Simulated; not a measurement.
Consider the following.

HfRh:
```
HfRh
1.0
    3.25384     0.00000     0.00000
    0.00000     3.25384     0.00000
    0.00000     0.00000     3.25384
Hf Rh
1 1
Cartesian
  0.00000   0.00000   0.00000
  1.62692   1.62692   1.62692
```

This is the r²SCAN-relaxed structure.

All from r²SCAN (plane waves, PAW), unless another level is named. Predict the density of states at the Fermi level.

0.92 states/eV per atom (mean over ±0.08 eV).

What about the formation energy from the elements (no fitted shifts)?

-0.88 eV/atom.

Space group Pm-3m (CsCl type). The workflow started from a Materials Project entry (that database holds measured and hypothetical structures alike); the Crystallography Open Database files this formula in space group No. 221, but the cells were not matched. Whether it is the stable phase at ambient conditions was not checked. The cell was relaxed with r²SCAN under the symmetry of its start; its stability against distortions is not shown here. No spin polarisation was allowed. The references are the lowest solids computed at this level, not always the standard phases. Scalar-relativistic: spin–orbit coupling is off unless named, which matters more the heavier the elements.

Potentials: the later of the program's two PAW sets.
